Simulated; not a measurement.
Question: Free-standing sheets of C, buckled pentagonal (penta-graphene)-type layer and B2C, buckled pentagonal (penta-graphene)-type layer are relaxed with PBE in a plane-wave PAW code. Aligned at the vacuum level, what band offsets and what type of junction result?

Answer: C: VBM -6.23, CBM -4.02 eV; B2C: VBM -4.99, CBM -3.57 eV. Valence offset 1.24 eV (B2C higher), conduction offset 0.45 eV (C lower): type II (staggered).

Natural alignment of Kohn–Sham levels: no interface dipole, strain or quasiparticle shift.

All cells were relaxed under the symmetry of their starts (and spin orders); stability against distortions was not tested throughout. Constructed layers (a layer type filled with these elements): C, buckled pentagonal (penta-graphene)-type layer; B2C, buckled pentagonal (penta-graphene)-type layer.

Potentials: the later of the program's two PAW sets.

Edges and masses are those of Kohn–Sham bands, whose gap is no quasiparticle gap.
